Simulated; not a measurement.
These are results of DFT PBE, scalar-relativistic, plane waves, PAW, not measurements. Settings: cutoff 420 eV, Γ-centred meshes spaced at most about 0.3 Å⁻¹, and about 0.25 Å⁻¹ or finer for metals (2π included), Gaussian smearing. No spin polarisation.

All energies are static (0 K, no zero-point motion).

Two forms of Al4N were relaxed alike.

A.

Space group R-3m:H (No. 166). a = 2.910 Å, b = 2.910 Å, c = 27.628 Å, α = 90.00°, β = 90.00°, γ = 120.00°
```json
{"atom": "Al", "site": "6c", "symmetry": "3m", "x": "0.3333", "y": "0.6667", "z": "0.2893"}
{"atom": "Al", "site": "6c", "symmetry": "3m", "x": "0.0000", "y": "0.0000", "z": "0.1264"}
{"atom": "N", "site": "3a", "symmetry": "-3m", "x": "0.0000", "y": "0.0000", "z": "0.0000"}
```

B.

Space group I4/m (No. 87). a = 5.284 Å, b = 5.284 Å, c = 5.540 Å, α = 90.00°, β = 90.00°, γ = 90.00°
```json
{"atom": "Al", "site": "8h", "symmetry": "m..", "x": "0.3195", "y": "0.1747", "z": "0.5000"}
{"atom": "N", "site": "2b", "symmetry": "4/m..", "x": "0.0000", "y": "0.0000", "z": "0.5000"}
```

Question: Which form is favoured at zero pressure, and by what margin per atom?

Answer: A is lower, by 262 meV/atom. A has space group R-3m (No. 166), 13.5 Å³/atom and no gap on its mesh; B has space group I4/m (No. 87), 15.5 Å³/atom and no gap. Counting Al atoms around N (those within 1.25 times the shortest such distance or 1.15 times the sum of covalent radii, 1.27 where that leaves under three), A has N 6 and B has N 4. The denser one is the lower, and pressure would at first widen the difference. In A, Al on its first site has 3 N at 2.07 Å and 12 Al at 2.83–2.96 Å; Al on its second site is surrounded by 12 Al at 2.79–2.91 Å; around N lie 6 Al at 2.07 Å. In B, Al has 1 N at 1.92 Å, 5 Al at 2.65–2.78 Å and 2 Al at 2.97 Å; N is surrounded by 4 Al at 1.92 Å. Both come from invented guesses.

Cells relaxed within their symmetry can be saddle points.
